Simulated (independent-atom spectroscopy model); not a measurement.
Simulated: angle-resolved photoelectron peak ratio of a uniform film on a substrate, with effective attenuation lengths from TPP-2M inelastic mean free paths (nominal band gaps) corrected for elastic scattering by the single-scattering albedo, Dirac-Hartree-Slater cross sections, magic-angle geometry in the dipole approximation. Angles are from the surface normal. Film ZrN (7.04 g/cm³) on GaN (6.15 g/cm³), photon energy 1486.7 eV, peaks Zr 3p3/2 (film) and Ga 2p3/2 (substrate).

Attenuation lengths: 1.65 nm for the film peak in the film, 0.670 nm for the substrate peak in the film and 0.707 nm in the substrate.

Question: The model is R = R∞·[1 − exp(−d/(L_f cos θ))]/exp(−d/(L_s cos θ)), with L_f and L_s the lengths of the film and substrate peaks in the film, and R∞ = 0.5123 the ratio of the two bulk signals. How thick is the film?

```tsv
emission angle (°)	film/substrate ratio
0	0.417
10	0.428
20	0.466
30	0.542
40	0.687
45	0.809
50	0.992
55	1.28
```

Answer: d = 0.63 nm. At normal emission 1 − exp(−d/L_f) = 0.318 and exp(−d/L_s) = 0.390, which gives R ≈ 0.417.
